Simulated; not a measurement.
LaAlO3:
```xyz
10
Lattice="2.6766 1.5454 4.3495 -2.6766 1.5454 4.3495 0.0000 -3.0907 4.3495" Properties=species:S:1:pos:R:3 pbc="T T T"
La     0.0000     0.0000     3.2621
La     0.0000     0.0000     9.7864
Al     0.0000     0.0000     0.0000
Al     0.0000     0.0000     6.5243
O      0.1922     1.5454     7.6116
O     -1.4344    -0.6063     7.6116
O      1.2422    -0.9391     7.6116
O     -0.1922    -1.5454     5.4369
O      1.4344     0.6063     5.4369
O     -1.2422     0.9391     5.4369
```

Relaxed with PBEsol. Special points in fractions of this cell's reciprocal vectors: Γ (0.000, 0.000, 0.000); T (0.500, 0.500, 0.500); H2 (0.749, 0.251, 0.500); H0 (0.500, -0.251, 0.251); L (0.500, 0.000, 0.000); S0 (0.375, -0.375, 0.000); S2 (0.625, 0.000, 0.375); F (0.500, 0.000, 0.500).

### Question
List the band energies nearest the valence-band maximum at these points for plane-wave PAW PBEsol.

### Answer
In eV from the valence-band maximum; about four levels below and three above (degenerate sets whole), none deeper than 8.9 eV; points with the same levels are listed once.

```csv
k,below,above
Γ,-0.26 -0.26 -0.09 -0.09 -0.03,3.94 3.94 4.79 4.79
T,-0.53 -0.53 -0.53 -0.53,4.70 4.70 4.70 4.70
H2,-0.99 -0.99 -0.52 -0.52,4.65 4.65 4.79 4.79
L,-0.54 -0.54 -0.23 -0.23,4.63 4.63 4.68 4.68
S0,-1.17 -0.95 -0.89 -0.12,4.64 4.65 4.71
F,-1.22 -0.92 -0.90 0.00,4.65 4.65 4.66
```

Space group R-3c. Symmetry was held in the PBEsol relaxation; of distortions, only those at the zone centre were tested. Scalar-relativistic: spin–orbit coupling is off unless named, which matters more the heavier the elements.

Potentials: the later of the program's two PAW sets.
